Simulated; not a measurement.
A run. Input:

Input:
```yaml
crystal:
  lattice:
    - [1.5034, -5.6837, 0.0]
    - [1.5034, 5.6837, 0.0]
    - [0.0, 0.0, 2.978]
  atoms:
    - { symbol: Si, position: [0.0, 0.0, 0.0] }
    - { symbol: Mo, position: [0.35307, 0.64693, 0.5] }
    - { symbol: Mo, position: [0.64693, 0.35307, 0.5] }
    - { symbol: B, position: [0.20579, 0.79421, 0.0] }
    - { symbol: B, position: [0.79421, 0.20579, 0.0] }
kpoints:
  mp_grid: { grid: [8, 8, 8] }
basis: { xc_grid: 2 }
hamiltonian:
  xc: pbe
  pseudopotentials: { kind: paw }
scf:
  occupations: { method: gaussian, width: 0.05 }
relax:
  f_tol: 0.02
  max_steps: 150
  cell: {}
output: { eigenvalues: true }
```

Output (shortened):

```
Pseudopotential: Si, paw, valence charge 4
Pseudopotential: Mo, paw, valence charge 14
Pseudopotential: B, paw, valence charge 3
Functional definition: PBE
Crystal: 5 atoms, lattice volume = 50.893 Å³
Basis set: ecut = 420 eV, 955 PW (Γ), exchange–correlation on 80×80×40 points (8 copies of the dense FFT grid, shifted against one another)
Bands: 24, of which v1, the nominal top of the filled ones, is band 19 counted from 1 (18 counted from 0)
Symmetry: 8 space group operations
Space group: Cmmm (ITA 65), of the structure as read, at distance tolerance 3.7e-5 Å
k-points: 105 of 512
SCF 1 converged in 6 iterations: F = -10860.717402 eV  dr2 = 4.88e-9
relax step   1: F+E_penalty+E_count = -10860.71740216 eV  Δ(F+E_penalty+E_count) = +0.000e0 eV  max|allowed force component| = 3.656e0 eV/Å  Δτ_max = 0.0000 Å  P = +25.599 GPa  Ω = 50.893 Å³  (6 SCF iters, dr2 threshold 1.00e-7 eV, accepted)
Crystal: 5 atoms, lattice volume = 53.578 Å³
Basis set: ecut = 420 eV, 1037 PW (Γ), exchange–correlation on 80×80×40 points (8 copies of the dense FFT grid, shifted against one another)
SCF 2 converged in 6 iterations: F = -10861.426250 eV  dr2 = 7.89e-8
relax step   2: F+E_penalty+E_count = -10861.42625045 eV  Δ(F+E_penalty+E_count) = -7.088e-1 eV  max|allowed force component| = 3.025e-1 eV/Å  Δτ_max = 0.1310 Å  P = +0.632 GPa  Ω = 53.578 Å³  energy of the carried Pulay correction = -2.219e-3 eV  (6 SCF …
Crystal: 5 atoms, lattice volume = 53.869 Å³
Basis set: ecut = 420 eV, 1045 PW (Γ), exchange–correlation on 80×80×40 points (8 copies of the dense FFT grid, shifted against one another)
SCF 3 converged in 6 iterations: F = -10861.431316 eV  dr2 = 1.32e-9
relax step   3: F+E_penalty+E_count = -10861.43131564 eV  Δ(F+E_penalty+E_count) = -5.065e-3 eV  max|allowed force component| = 1.008e-1 eV/Å  Δτ_max = 0.0146 Å  P = -0.496 GPa  Ω = 53.869 Å³  energy of the carried Pulay correction = -2.452e-3 eV  (6 SCF …
Crystal: 5 atoms, lattice volume = 53.814 Å³
SCF 4 converged in 6 iterations: F = -10861.432093 eV  dr2 = 2.20e-11
relax step   4: F+E_penalty+E_count = -10861.43209304 eV  Δ(F+E_penalty+E_count) = -7.774e-4 eV  max|allowed force component| = 6.838e-2 eV/Å  Δτ_max = 0.0023 Å  P = -0.221 GPa  Ω = 53.814 Å³  energy of the carried Pulay correction = -2.408e-3 eV  (6 SCF …
Crystal: 5 atoms, lattice volume = 53.726 Å³
SCF 5 converged in 6 iterations: F = -10861.432456 eV  dr2 = 4.92e-11
relax step   5: F+E_penalty+E_count = -10861.43245577 eV  Δ(F+E_penalty+E_count) = -3.627e-4 eV  max|allowed force component| = 5.623e-3 eV/Å  Δτ_max = 0.0045 Å  P = +0.299 GPa  Ω = 53.726 Å³  energy of the carried Pulay correction = -2.337e-3 eV  (6 SCF …
Crystal: 5 atoms, lattice volume = 53.792 Å³
SCF 6 converged in 6 iterations: F = -10861.432486 eV  dr2 = 1.17e-11
relax step   6: F+E_penalty+E_count = -10861.43248627 eV  Δ(F+E_penalty+E_count) = -3.050e-5 eV  max|allowed force component| = 5.966e-3 eV/Å  Δτ_max = 0.0017 Å  P = +0.042 GPa  Ω = 53.792 Å³  energy of the carried Pulay correction = -2.390e-3 eV  (6 SCF …
Crystal: 5 atoms, lattice volume = 53.793 Å³
SCF 7 converged in 6 iterations: F = -10861.432498 eV  dr2 = 1.35e-12
relax step   7: F+E_penalty+E_count = -10861.43249835 eV  Δ(F+E_penalty+E_count) = -1.208e-5 eV  max|allowed force component| = 6.760e-4 eV/Å  Δτ_max = 0.0007 Å  P = +0.006 GPa  Ω = 53.793 Å³  energy of the carried Pulay correction = -2.391e-3 eV  (6 SCF …
Crystal: 5 atoms, lattice volume = 53.793 Å³
Basis set: ecut = 420 eV, 1045 PW (Γ), exchange–correlation on 80×80×48 points (8 copies of the dense FFT grid, shifted against one another)
SCF 8 converged in 6 iterations: F = -10861.435820 eV  dr2 = 1.61e-13
relax step   8: F+E_penalty+E_count = -10861.43581955 eV  Δ(F+E_penalty+E_count) = -3.321e-3 eV  max|allowed force component| = 1.013e-3 eV/Å  Δτ_max = 0.0000 Å  P = +0.055 GPa  Ω = 53.793 Å³  stress off target by 1.17e-1 GPa  SCF on the basis re-selected at …
Crystal: 5 atoms, lattice volume = 53.805 Å³
SCF 9 converged in 6 iterations: F = -10861.435817 eV  dr2 = 1.15e-13
relax step   9: F+E_penalty+E_count = -10861.43581719 eV  Δ(F+E_penalty+E_count) = +2.364e-6 eV  max|allowed force component| = 9.488e-4 eV/Å  Δτ_max = 0.0000 Å  P = -0.005 GPa  Ω = 53.805 Å³  energy of the carried Pulay correction = -8.749e-6 eV  (6 SCF …
Crystal: 5 atoms, lattice volume = 53.805 Å³
SCF 10 converged in 7 iterations: F = -10861.435824 eV  dr2 = 4.91e-15
relax step  10: F+E_penalty+E_count = -10861.43582385 eV  Δ(F+E_penalty+E_count) = -6.659e-6 eV  max|allowed force component| = 9.481e-4 eV/Å  Δτ_max = 0.0000 Å  P = -0.005 GPa  Ω = 53.805 Å³  stress off target by 6.77e-3 GPa  SCF on the basis re-selected at …
SCF converged after 7 iterations
Stability not checked: this state was not tested for a lower state beside it, because too few of the mixer's solves of this state at the end of the SCF gave a …
Free energy (F): -10861.435824 eV
Harris-Foulkes:  -10861.435824 eV  (|F-HF|=1.82e-12)
Internal energy: -10861.433899 eV  (E = F + TS)
E sigma→0 (E₀):  -10861.434861 eV
Entropy (-TS):   -0.001925 eV (-0.385 meV/atom)
Fermi energy:    18.354573 eV
--- Per-component energies (eV) ---
  E_band       = -81.309284
  E_kinetic    = 1030.775108
  E_local      = -1980.326194  (includes V_loc(G=0)·N_el)
  E_nonlocal   = 331.827577
  E_hartree    = 710.044164
  E_xc         = -491.288811
  E_vxc        = -587.789194  (∫ρ·V_xc dr)
  E_paw        = -7072.629365  (= ΣΔE_a)
  E_vpaw       = -295.885026  (= ΣTr[D̂ρ^β])
  E_aug_tail   = 0.000119  (compensation charges beyond the density's cutoff)
  E_ewald      = -3389.836496
  E_smearing   = -0.001925  (= −TS)
  E_closure    = 0.000000  (closes the sum)
  Σ components = -10861.435824   (vs F -10861.435824, Δ=0.00e0)
--- Forces (eV/Å), atoms counted from 1 ---
  atom   1  Si     0.00000000     0.00000000     0.00000000
  atom   2  Mo     0.00000000     0.00094814     0.00000000
  atom   3  Mo     0.00000000    -0.00094814     0.00000000
  atom   4  B      0.00000000     0.00020491     0.00000000
  atom   5  B      0.00000000    -0.00020491     0.00000000
  max |Σ_I F_I| component: 1.08e-19 eV/Å
--- Stress (GPa, compression-positive) ---
       -0.006538       0.000000       0.000000
        0.000000      -0.002982       0.000000
        0.000000       0.000000      -0.006767
  P = ⅓ Tr σ = -0.0054 GPa (-0.054 kbar)
--- Band table (eV; the first three rows and the last of 105) ---
  k-point 0: bands = ["-42.7715", "-42.7082", "-17.1630", "-16.8726", "-16.7904", "-16.7596", "-16.6782", "-16.6027", "4.9265", "9.2144", "9.2641", "13.9936", "14.1546", "14.2309", "14.4856", "14.5959", "17.6119", "18.4541", "18.6973", "19.0101", "19.1416", …
  k-point 1: bands = ["-42.7679", "-42.7047", "-17.1554", "-16.9236", "-16.8366", "-16.7543", "-16.6737", "-16.5984", "5.1799", "9.0621", "9.5472", "13.6734", "14.0388", "14.3719", "14.5800", "14.7681", "17.5484", "18.0725", "18.3108", "18.4108", "18.5109", …
  k-point 2: bands = ["-42.7592", "-42.6964", "-17.1372", "-17.0448", "-16.9465", "-16.7415", "-16.6629", "-16.5882", "5.8624", "8.7523", "10.3281", "12.6798", "13.7087", "14.6187", "14.6485", "15.2529", "16.9230", "17.3737", "17.6573", "18.3695", "18.5006", …
  k-point 104: bands = ["-42.7315", "-42.7000", "-17.1858", "-17.1272", "-16.9357", "-16.7560", "-16.7402", "-16.6304", "7.0538", "8.8238", "11.3965", "12.0279", "13.0542", "13.6394", "14.3756", "14.4149", "16.5730", "16.9215", "16.9357", "19.8542", …
--- Relaxed structure (8 steps of the walk, 8 accepted, 2 SCFs on fresh bases) ---
  F+E_penalty+E_count = -10861.43582385 eV   max|allowed force component| = 9.481e-4 eV/Å   (the final SCF, on the basis selected at the relaxed cell)
  cell:  # Å, volume = 53.8048 Å³
    - [1.5334337621709249, -5.588124108787988, -6.1929963163370715e-18]
    - [1.5334337621709249, 5.588124108787988, -6.192996316337073e-18]
    - [-1.2267356013071574e-17, 0.0, 3.1394968596556545]
  atoms:
    - { symbol: Si, position: [4.1966408844029706e-19, -4.1966408844029465e-19, 0.0] }
    - { symbol: Mo, position: [0.3634093867107673, 0.6365906132892327, 0.5] }
    - { symbol: Mo, position: [0.6365906132892327, 0.36340938671076733, 0.5] }
    - { symbol: B, position: [0.20784215546212653, 0.7921578445378734, 0.0] }
    - { symbol: B, position: [0.7921578445378734, 0.20784215546212653, 0.0] }
```

Cost: roughly 80 core-seconds on shared cores.

The start of the workflow was typed in or built on a structure type; neither database checked (COD, Materials Project) lists it. Its standing as an ambient phase is unchecked. The cell was relaxed with PBE under the symmetry of its start; whether a distortion lowers the energy is not shown. The run is not spin-polarised. Scalar-relativistic: spin–orbit coupling is off unless named, which matters more the heavier the elements.

Potentials: the later of the program's two PAW sets.

The program is a plane-wave DFT code.
